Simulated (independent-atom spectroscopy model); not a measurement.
**Angle-resolved photoemission from 2.6 nm Hf on Si**

Model calculation of the angle-resolved photoelectron peak ratio of a uniform film on a substrate, with effective attenuation lengths from TPP-2M inelastic mean free paths (nominal band gaps) corrected for elastic scattering by the single-scattering albedo, Dirac-Hartree-Slater cross sections, magic-angle geometry in the dipole approximation. Angles are from the surface normal. Film Hf (13.16 g/cm³) on Si (2.33 g/cm³), photon energy 9251.7 eV, peaks Hf 3p3/2 (film) and Si 1s (substrate).

Attenuation lengths: 8.30 nm for the film peak in the film, 8.59 nm for the substrate peak in the film and 12.1 nm in the substrate.

The ratio is R = R∞·[1 − exp(−d/(L_f cos θ))]/exp(−d/(L_s cos θ)), with L_f and L_s the first two lengths and R∞ = 2.693 the ratio of the bulk signals, which holds the third.

```csv
emission angle (°),film/substrate ratio
0,0.980
10,0.998
20,1.05
30,1.16
40,1.34
45,1.48
50,1.66
55,1.92
```
